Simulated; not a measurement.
A run. Input:

Input:
```yaml
crystal:
  lattice:
    - [4.3086588984, 0.0, 0.0]
    - [0.0, 4.3086588984, 0.0]
    - [0.0, 0.0, 4.3086588984]
  atoms:
    - { symbol: Sc, position: [0.0, 0.0, 0.0] }
    - { symbol: Ti, position: [0.0, 0.5, 0.5] }
    - { symbol: Ti, position: [0.5, 0.0, 0.5] }
    - { symbol: Ti, position: [0.5, 0.5, 0.0] }
    - { symbol: C, position: [0.5, 0.5, 0.5] }
kpoints:
  mp_grid: { grid: [10, 10, 10] }
hamiltonian:
  xc: r2scan
  pseudopotentials: { paw: { folder: ./paw }, kind: paw }
scf:
  occupations: { method: gaussian, width: 0.05 }
checkpoint: { read: metal.run }
output: { write_density: true, elf: true, volumetric_format: npy }
basis: { fft_grid_basis: typed }
```

Output (shortened):

```
Pseudopotential: Sc, paw, valence charge 11
Pseudopotential: Ti, paw, valence charge 12
Pseudopotential: C, paw, valence charge 4
Functional definition: r2SCAN
Crystal: 5 atoms, lattice volume = 79.988 Å³
Basis set: ecut = 500 eV, 2007 PW (Γ), exchange–correlation on 128×128×128 points (64 copies of the dense FFT grid, shifted against one another)
Bands: 36, of which v1, the nominal top of the filled ones, is band 26 counted from 1 (25 counted from 0)
Symmetry: 48 space group operations
Space group: Pm-3m (ITA 221), of the structure as read, at distance tolerance 4.3e-5 Å
k-points: 56 of 1000
Stability of the state it starts from, as read at its close in the unpolarized treatment …
iter 1 solved again at ethr=6.26e-8 eV; its pass at ethr=3.10e-3 eV (dr2=3.19e-5 eV) is discarded
SCF iter   1: F=—  HF=-9906.738548 eV  |F-HF|=—  |Δ(HF+E_count)|=         —  Δρ=4.80e-7  dr2=1.77e-10  dr2_τ=1.85e-11  ethr=6.26e-8  ⟨swp⟩=3.0  Hψ=11102  notcnv=0
preconditioner: auto → Kerker (q_TF=auto, 2.531 Å⁻¹)
SCF iter   2: F=-9906.738548 eV  HF=-9906.738548 eV  |F-HF|=6.18e-11  |Δ(HF+E_count)|=   2.61e-8  Δρ=3.08e-7  dr2=9.41e-11  dr2_τ=1.69e-11  ethr=1.00e-12  ⟨swp⟩=5.7  Hψ=6329  notcnv=0
SCF 1 converged in 2 iterations: F = -9906.738548 eV  dr2 = 9.41e-11
SCF converged after 2 iterations
Free energy (F): -9906.738548 eV
Harris-Foulkes:  -9906.738548 eV  (|F-HF|=6.18e-11)
Internal energy: -9906.727853 eV  (E = F + TS)
E sigma→0 (E₀):  -9906.733201 eV
Entropy (-TS):   -0.010695 eV (-2.139 meV/atom)
Fermi energy:    12.205768 eV
--- Per-component energies (eV) ---
  E_band       = -676.124881
  E_kinetic    = 1132.701371
  E_local      = -3575.213130  (includes V_loc(G=0)·N_el)
  E_nonlocal   = 344.017794
  E_hartree    = 1381.860811
  E_xc         = -463.734631
  E_vxc        = -659.546839  (∫ρ·V_xc dr)
  E_paw        = -4251.573497  (= ΣΔE_a)
  E_vpaw       = -723.585360  (= ΣTr[D̂ρ^β])
  E_aug_tail   = -0.000039  (compensation charges beyond the density's cutoff)
  E_vtau       = 41.779620  (kinetic-family band-sum trace: ∫τ·v_τ [+ j·A + Jᵃ·Aᵃ] dr)
  E_ewald      = -4473.762898
  E_core_change = -1.023634  (= ΣΔE_core)
  E_smearing   = -0.010695  (= −TS)
  E_closure    = 0.000000  (closes the sum)
  Σ components = -9906.738548   (vs F -9906.738548, Δ=0.00e0)
  [band-id]    e_kinetic+e_local+e_nonlocal+2·e_hartree+e_vxc+e_vpaw+e_augmentation_tail+e_vtau = -676.124962   (vs E_band -676.124881, Δ=-8.07e-5)
--- Band table (eV; the first three rows and the last of 56) ---
  k-point 0: bands = ["-46.7817", "-46.7057", "-46.7057", "-38.9277", "-22.1140", "-22.1140", "-22.1140", "-21.9486", "-21.9486", "-21.9486", "-21.7732", "-21.7732", "-21.7732", "-16.5812", "-16.5812", "-16.5812", "0.4014", "7.4676", "10.0713", "10.0713", …
  k-point 1: bands = ["-46.7800", "-46.7073", "-46.7056", "-38.9277", "-22.1094", "-22.1094", "-22.1073", "-21.9500", "-21.9500", "-21.9491", "-21.7811", "-21.7763", "-21.7763", "-16.5835", "-16.5817", "-16.5817", "0.4583", "7.5293", "9.9621", "10.1461", …
  k-point 2: bands = ["-46.7752", "-46.7120", "-46.7056", "-38.9277", "-22.0963", "-22.0963", "-22.0878", "-21.9544", "-21.9544", "-21.9505", "-21.8036", "-21.7845", "-21.7845", "-16.5895", "-16.5830", "-16.5830", "0.6146", "7.6702", "9.5877", "10.1755", …
  k-point 55: bands = ["-46.7305", "-46.7305", "-46.7305", "-38.9268", "-22.2175", "-22.1172", "-22.1172", "-22.1172", "-21.8500", "-21.8500", "-21.8500", "-21.7203", "-21.7203", "-16.5880", "-16.5880", "-16.5880", "2.5332", "7.3849", "7.3849", "7.3849", …
```

Cost: around 13 core-seconds (rough) on shared cores.

The start of the workflow was typed in or built on a structure type; neither database checked (COD, Materials Project) lists it. Whether it is the stable phase at ambient conditions was not checked. The cell was relaxed with r²SCAN under the symmetry of its start; whether a distortion lowers the energy is not shown. The run is not spin-polarised.

Potentials: the earlier of the program's two PAW sets. The files were generated under PBE; for other functionals the program regenerates the frozen cores, and for LDA and PBEsol the local potential too.

The program is a plane-wave DFT code.
